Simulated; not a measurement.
The relaxed structure here is a generated cell of ZnCu: the first start was made by placing the elements on the sites of a structure type, and the end was not matched to a known phase here, so it may be hypothetical. Known forms of ZnCu include space group No. 221.

The end point of a relaxation of ZnCu. Space group Immm (No. 71). Calculation: PBE (plane waves to 420 eV, PAW, scalar-relativistic).

```cif
data_CuZn
_chemical_formula_sum 'Cu1 Zn1'
_space_group_name_H-M_alt 'P 1'
_space_group_IT_number 1
_cell_length_a 3.61245
_cell_length_b 3.61245
_cell_length_c 3.61245
_cell_angle_alpha 138.314
_cell_angle_beta 105.674
_cell_angle_gamma 89.028
loop_
_space_group_symop_operation_xyz
  'x, y, z'
loop_
_atom_site_label
_atom_site_type_symbol
_atom_site_fract_x
_atom_site_fract_y
_atom_site_fract_z
_atom_site_occupancy
Cu1 Cu 0.00000 0.00000 0.00000 1
Zn1 Zn 0.50000 0.50000 0.00000 1
```

| Quantity | Result |
|---|---|
| Volume per atom | 14.45 Å³ |
| Band gap | no gap (metallic) |
| Shortest distances | Cu–Zn 2.53 Å; Cu–Cu 2.57 Å; Zn–Zn 2.57 Å |
| k-mesh | 21×21×21 |

Band energies at high-symmetry points (eV from the Fermi level; labels of this space group; no spin-orbit coupling), from −5 eV up to 1.2 eV:

| point | energies |
|---|---|
| Γ | -3.64 -3.08 -2.68 -2.39 -2.36 |
| X | -3.81 -3.01 -2.65 -2.36 -2.30 -1.63 -0.99 |
| F2 | -3.85 -3.68 -3.35 -2.87 -2.69 0.33 1.13 |
| Σ0 | -3.85 -3.68 -3.35 -2.87 -2.69 0.33 1.13 |
| Y0 | -3.96 -3.20 -2.51 -2.38 -2.30 -2.25 -0.96 |
| U0 | -3.96 -3.20 -2.51 -2.38 -2.30 -2.25 -0.96 |
| R | -4.22 -3.78 -3.14 -2.75 -2.64 -1.50 -0.04 |
| W | -3.77 -3.52 -2.92 -2.86 -2.38 -0.11 0.41 |

No spin polarisation in the result.

The run could not lower the symmetry of its start; a shaken copy of this end point relaxes with PBE to I4₁/amd (No. 141), 0.21 eV/atom lower.
